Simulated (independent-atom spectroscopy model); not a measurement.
Model calculation of the specular X-ray reflectivity by Parratt recursion with Névot-Croce roughness and Henke factors; no beam divergence or background; θ is the grazing angle of incidence, not 2θ. Photon energy 8047.8 eV (λ = 1.5406 Å).

**Question.** A film of La₂O₃ lies on SiO₂ (density 2.2 g/cm³, roughness 0.6 nm). What thickness, density and surface roughness give this curve?

(θ (°), log₁₀ R): (0.100, -0.04), (0.150, -0.07), (0.200, -0.10), (0.250, -0.17), (0.300, -0.30), (0.350, -0.58), (0.400, -1.17), (0.450, -1.92), (0.500, -1.74), (0.550, -1.69), (0.600, -1.91), (0.650, -2.39), (0.700, -2.91), (0.750, -2.69), (0.800, -2.51), (0.850, -2.56), (0.900, -2.82), (0.950, -3.27), (1.000, -3.50), (1.050, -3.24), (1.100, -3.11), (1.150, -3.18), (1.200, -3.42), (1.250, -3.79), (1.300, -3.91), (1.350, -3.71), (1.400, -3.61), (1.450, -3.66), (1.500, -3.86), (1.550, -4.14), (1.600, -4.24), (1.650, -4.11), (1.700, -4.02), (1.750, -4.07), (1.800, -4.23), (1.850, -4.43), (1.900, -4.51), (1.950, -4.44), (2.000, -4.39), (2.050, -4.42)

**Answer.** The curve was made with thickness 14.3 nm, density 5.89 g/cm³ and roughness 0.18 nm. In a fit the fringe spacing fixes the thickness, the fringe contrast, and the critical angle where the film's is the higher one, the density, and the decay at high angle the roughness. Three successive clear minima on this grid, from 1.3° to 1.9°, give λ/(2Δsin θ) ≈ 15 nm without a refraction correction.
